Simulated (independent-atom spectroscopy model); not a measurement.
# X-ray reflectivity of C / ZnO / Si

Model calculation of the specular X-ray reflectivity by Parratt recursion with Névot-Croce roughness and Henke factors; no beam divergence or background; θ is the grazing angle of incidence, not 2θ. Photon energy 10000 eV; layers from the top.

```csv
layer,density (g/cm³),thickness (nm),roughness of its top (nm)
C,1.93,26.7,0.91
ZnO,5.11,9.08,0.64
Si,2.33,substrate,0.42
```

(θ (°), log₁₀ R): (0.070, 0.00), (0.090, 0.00), (0.110, 0.00), (0.130, 0.00), (0.150, 0.00), (0.170, -0.02), (0.190, -0.35), (0.210, -0.32), (0.230, -0.34), (0.250, -0.62), (0.270, -1.00), (0.290, -0.96), (0.310, -0.96), (0.330, -1.19), (0.350, -1.70), (0.370, -2.18), (0.390, -2.05), (0.410, -2.09), (0.430, -2.43), (0.450, -2.97), (0.470, -3.09), (0.490, -3.22), (0.510, -3.98), (0.530, -3.20), (0.550, -2.68), (0.570, -2.54), (0.590, -2.65), (0.610, -2.96), (0.630, -3.15), (0.650, -2.96), (0.670, -2.86), (0.690, -2.96), (0.710, -3.29), (0.730, -3.86), (0.750, -4.01), (0.770, -3.84), (0.790, -3.99), (0.810, -4.49), (0.830, -4.61), (0.850, -4.23), (0.870, -4.21), (0.890, -4.44), (0.910, -4.33), (0.930, -3.96), (0.950, -3.78), (0.970, -3.80), (0.990, -3.97), (1.010, -4.15), (1.030, -4.14), (1.050, -4.06)

The reflectivity stays below one half from 0.19° on. Away from its ends the grid shows 9 minima deeper than 0.02 in log₁₀ R, and log₁₀ R is -4.1 at 1.05°.
